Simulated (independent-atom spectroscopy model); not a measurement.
Calculated thin-foil intensities (RBEB ionisation, xraylib yields and rates) for an ideal detector. Only a fixed set of main lines is modelled (Kα, Kβ; from Sc Lℓ, Lη, Lα, Lβ1-4,6,15, Lγ1-3; from Gd Mα and Mβ, which are rough), and Siegbahn partners within 80 eV are merged at their weighted mean. Lines under 0.5 % are left out. Conditions: 100 keV beam, spectrum up to 40 keV.

Question: Which composition gives this spectrum?

```
energy (keV)  relative intensity
       0.525               100.0
       3.485                 3.1
       3.780                 1.0
       3.936                81.5
       4.221                36.5
       4.292                14.9
       4.371                0.66
       4.508                11.4
       4.803                 5.2
       5.065                 3.2
      28.317                 4.9
      28.612                 9.1
      32.276                 2.6
      33.047                0.53
```

In this model the signal per atom, relative to the largest, is 0.614 for the peak at 0.525, 1.00 for the peak at 3.936.

A. I₂O
B. I₃O₂
C. IO₂
D. IO₃

Answer: C. Assignments: 0.525 O Kα1,2, 3.485 I Lℓ, 3.780 I Lη, 3.936 I Lα1,2, 4.221 I Lβ1, 4.292 I Lβ3,4, 4.371 I Lβ6, 4.508 I Lβ2,15, 4.803 I Lγ1, 5.065 I Lγ2,3, 28.317 I Kα2, 28.612 I Kα1, 32.276 I Kβ1,3, 33.047 I Kβ2. Intensity over signal per atom gives O 100.0/0.614 ≈ 160, I 81.5/1.00 ≈ 81, in the ratio 2 : 1.
